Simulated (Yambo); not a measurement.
Yambo run on a free-standing WS₂ bilayer (symmetry P-3m1, slab cell 28.2 Å high). The wavefunctions are PBE (pw.x of Quantum ESPRESSO, ONCV potentials, without SOC) ones on a 6×6×1 mesh (26 occupied bands); a = 3.1564 Å, b = 3.1564 Å, c = 28.2000 Å, α = 90.00°, β = 90.00°, γ = 120.00°.

Yambo input:

```
rim_cut
gw0
dyson
el_el_corr
HF_and_locXC
ppa
em1d
rim_w
RandQpts= 1000000
RandGvec= 2 Ry
CUTGeo= "slab z"
EXXRLvcs= 74 Ry
VXCRLvcs= 296 Ry
Chimod= "HARTREE"
% BndsRnXp
 3 | 171 |
%
NGsBlkXp= 6 Ry
% LongDrXp
 1.0 | 1.0 | 0.0 |
%
RandGvecW= 1000 mRy
PPAPntXp= 27.2114 eV
% GbndRnge
 1 | 171 |
%
GTermKind= "none"
DysSolver= "n"
ExtendOut
% QPkrange
 1 | 1 | 26 | 26 |
 5 | 5 | 27 | 27 |
 7 | 7 | 26 | 27 |
%
```

k points by index: 1 = Γ, 5 = (0.167, 0.167), 7 = K.

Resulting energies as the program prints them:

```
#    K-point    Band    Eo [eV]    E [eV]    E-Eo [eV]    Vxc [eV]    Vnlxc [eV]    Sc|Eo [eV]    Sc|E [eV]    dSc/dw|Eo [eV]    Re(Z)    Im(Z)
#
    1    26    0.000000    0.334676    0.334676    -15.21988    -15.78961    1.013439    0.904410    -8.868479    0.754188    -0.002805
    5    27    1.353627    2.164794    0.811167    -14.31639    -10.23160    -3.016145    -3.273621    -8.634336    0.759114    -0.002886
    7    26    -0.369986    0.014269    0.384255    -15.31067    -15.68134    0.879534    0.754920    -8.827654    0.755043    -0.002805
    7    27    1.510553    2.579057    1.068504    -16.36647    -12.02415    -2.927287    -3.273814    -8.822612    0.755148    -0.002889
```
(The two width columns are left out.) Convergence of these settings isn't established.

Geometry relaxed with PBE+D3(BJ).
